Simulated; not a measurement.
Si2H2O3:
```xyz
28
Lattice="4.4660 2.5784 4.9542 -4.4660 2.5784 4.9542 0.0000 -5.1568 4.9542" Properties=species:S:1:pos:R:3 pbc="T T T"
Si     0.4455     2.5024     8.3314
Si    -0.4455    -2.5024     6.5311
Si    -2.3899    -0.8654     8.3314
Si     2.3899     0.8654     6.5311
Si     1.9444    -1.6370     8.3314
Si    -1.9444     1.6370     6.5311
Si     0.0000     0.0000    10.1342
Si     0.0000     0.0000     4.7283
H      0.6763     3.8588     8.8127
H     -0.6763    -3.8588     6.0498
H     -3.6800    -1.3437     8.8127
H      3.6800     1.3437     6.0498
H      3.0037    -2.5151     8.8127
H     -3.0037     2.5151     6.0498
H      0.0000     0.0000    11.5895
H      0.0000     0.0000     3.2730
O     -1.2491     0.8853     5.2704
O      1.2491    -0.8853     9.5922
O     -0.1421    -1.5244     5.2704
O      0.1421     1.5244     9.5922
O      1.3912     0.6392     5.2704
O     -1.3912    -0.6392     9.5922
O     -2.5817     0.5351     7.5376
O      2.5817    -0.5351     7.3250
O      0.8274    -2.5034     7.5376
O     -0.8274     2.5034     7.3250
O      1.7543     1.9683     7.5376
O     -1.7543    -1.9683     7.3250
```

Relaxed with r²SCAN+D4. Special points in fractions of this cell's reciprocal vectors: Γ (0.000, 0.000, 0.000); T (0.500, 0.500, 0.500); H2 (0.653, 0.347, 0.500); H0 (0.500, -0.347, 0.347); L (0.500, 0.000, 0.000); S0 (0.424, -0.424, 0.000); S2 (0.576, 0.000, 0.424); F (0.500, 0.000, 0.500).

List the band energies nearest the valence-band maximum at these points for the unnamed program at the r²SCAN+D4 level (PAW).

In eV from the valence-band maximum; about four levels below and three above (degenerate sets whole), none deeper than 8.9 eV; points with the same levels are listed once.

```csv
k,below,above
Γ,-0.80 -0.50 -0.50 -0.11,6.92 7.44 7.91
T,-0.50 -0.50 -0.48 0.00,7.62 8.08 8.08
H2,-0.60 -0.55 -0.51 -0.03,7.45 7.81 7.92
L,-0.71 -0.65 -0.56 -0.10,7.29 7.69 7.79
S0,-0.61 -0.54 -0.50 -0.06,7.34 7.41 8.18
F,-0.60 -0.52 -0.49 -0.05,7.30 7.43 8.16
```

Space group R-3. The workflow started from a Materials Project entry (that database holds measured and hypothetical structures alike); the Crystallography Open Database files this formula in space group No. 148, but the cells were not matched. Its standing as an ambient phase is unchecked. Symmetry was held in the r²SCAN+D4 relaxation; its stability against distortions is not shown here.

Potentials: the later of the program's two PAW sets.
